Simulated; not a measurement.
Consider the following.

InGaSbAs:
```cif
data_AsGaInSb
_chemical_formula_sum 'In1 As1 Ga1 Sb1'
_space_group_name_H-M_alt 'P 1'
_space_group_IT_number 1
_cell_length_a 4.28371
_cell_length_b 4.32031
_cell_length_c 6.12921
_cell_angle_alpha 90.000
_cell_angle_beta 90.000
_cell_angle_gamma 90.000
loop_
_space_group_symop_operation_xyz
  'x, y, z'
loop_
_atom_site_label
_atom_site_type_symbol
_atom_site_fract_x
_atom_site_fract_y
_atom_site_fract_z
_atom_site_occupancy
In1 In 0.00000 0.00000 0.98248 1
As1 As 0.00000 0.50000 0.73366 1
Ga1 Ga 0.50000 0.50000 0.51646 1
Sb1 Sb 0.50000 0.00000 0.27036 1
```

This is the PBEsol-relaxed structure.

**Question.** All from the unnamed program at the PBEsol level (PAW), unless another level is named. Give the electronic character.

**Answer.** no gap, with almost no states at the Fermi level (zero-gap or semimetallic).

**Question.** And the formation energy from the elements (no fitted shifts)?

**Answer.** -0.14 eV/atom.

Space group Pmm2. The start of the workflow was typed in or built on a structure type; neither database checked (COD, Materials Project) lists it. Its standing as an ambient phase is unchecked. The PBEsol relaxation kept the symmetry of its start; its stability against distortions is not shown here. The references are the lowest solids computed at this level, not always the standard phases. Scalar-relativistic: spin–orbit coupling is off unless named, which matters more the heavier the elements.

Potentials: the earlier of the program's two PAW sets. The files were generated under PBE; for other functionals the program regenerates the frozen cores, and for LDA and PBEsol the local potential too.
